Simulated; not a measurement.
The cell whose phonons are given is a generated cell of Mo: the first start was made by placing the elements on the sites of a structure type, and the end was not matched to a known phase here, so it may be hypothetical. Known forms of Mo include space group No. 229.

Phonons of a relaxed structure of Mo by density-functional perturbation theory (low response-accuracy setting, no LO–TO term) at Γ and zone-boundary points with q components 0 or ½ of the primitive reciprocal vectors. Calculation: PBEsol (plane waves to 420 eV, PAW, scalar-relativistic). Γ-centred k-mesh 20×20×18, Fermi–Dirac smearing 0.05 eV. The values are rounded to 5 cm⁻¹; in metals and narrow-gap cells they move by 10 % and more with mesh and smearing.

```
Mo
1.0
    2.74165     0.00000     0.00000
   -1.37083     2.37434     0.00000
    0.00000     0.00000     2.49973
Mo
1
Direct
  0.00000   0.00000   0.00000
```

Space group P6/mmm (No. 191), AFLOW prototype A_hP1_191_a (A_f, as in Sn).

| q | wavenumbers (cm⁻¹; i marks imaginary) |
|---|---|
| Γ | 0 (×3) |
| M (½, 0, 0) | 170i, 95, 260 |
| A (0, 0, ½) | 125i (×2), 230 |
| L (½, 0, ½) | 60, 230, 265 |

**Question.** What do these wavenumbers say about the structure?

**Answer.** It is dynamically unstable: imaginary modes at M (½, 0, 0) (170i cm⁻¹), A (0, 0, ½) (125i cm⁻¹).

**Question.** The atoms are displaced along the most unstable mode at M (½, 0, 0) (largest move 0.15 Å) and cell and atoms are relaxed. What results?

**Answer.** The pattern moves Mo by 1.00 (largest amplitude of each element, relative to the largest of all) and lowers the symmetry to Pmmn (No. 59) in a cell of 2 atoms. On relaxation it does not go back: it reaches I4/mmm (No. 139), 0.56 eV/atom below the parent; volume -3.9 %.

Mo is taken in the tetragonal space group I4/mmm (No. 139), Pearson symbol tI2. This is not the known body-centred cubic form (No. 229), and its own phonons are not given here, so it may be hypothetical too. Cell: a = b = 2.611 Å, c = 4.591 Å, α = β = γ = 90.00°. Mo on 2a sees 4 Mo at 2.611 Å and 8 Mo at 2.946 Å. (Neighbours: up to the widest gap in distance over summed covalent radii, below 1.35, at either atom.)
(The calculation used a cell of 1 atom; values per cell refer to that cell.)

All runs were done without spin polarisation.
